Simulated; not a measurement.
Values for one crystal, relaxed and computed with PBE in a plane-wave PAW code; other levels are named.

```yaml
volume_per_atom: 15.37 Å³
electronic_character: metallic (no gap)
Pressure derivative B′: 4.6
Gap with spin–orbit coupling: none (metallic)
Bulk modulus (Birch–Murnaghan fit): 122 GPa
Density of states at the Fermi level: 0.31 states/eV per atom (mean over ±0.08 eV)
Formation energy from the elements (no fitted shifts): -2.01 eV/atom
```

Problem. Which compound is it?
(A) Ta2C, P4/nmm (Ta on 2a, Ta on 2c, C on 2c)
(B) CoSi2, fluorite or antifluorite type
(C) SiSnGeC, R3m (C on 3a, Si on 3a, Ge on 3a, Sn on 3a)
(D) YSiO, P4/nmm (Y on 2c, Si on 2a, O on 2c)

Solution. D, YSiO, P4/nmm (Y on 2c, Si on 2a, O on 2c)

The start of the workflow was typed in or built on a structure type; neither database checked (COD, Materials Project) lists it. Whether it is the stable phase at ambient conditions was not checked. Symmetry was held in the PBE relaxation; whether a distortion lowers the energy is not shown. The run is not spin-polarised. The references are the lowest solids computed at this level, not always the standard phases (solids in place of the gases). Spin–orbit coupling is left out wherever it is not named.

Potentials: the earlier of the program's two PAW sets.
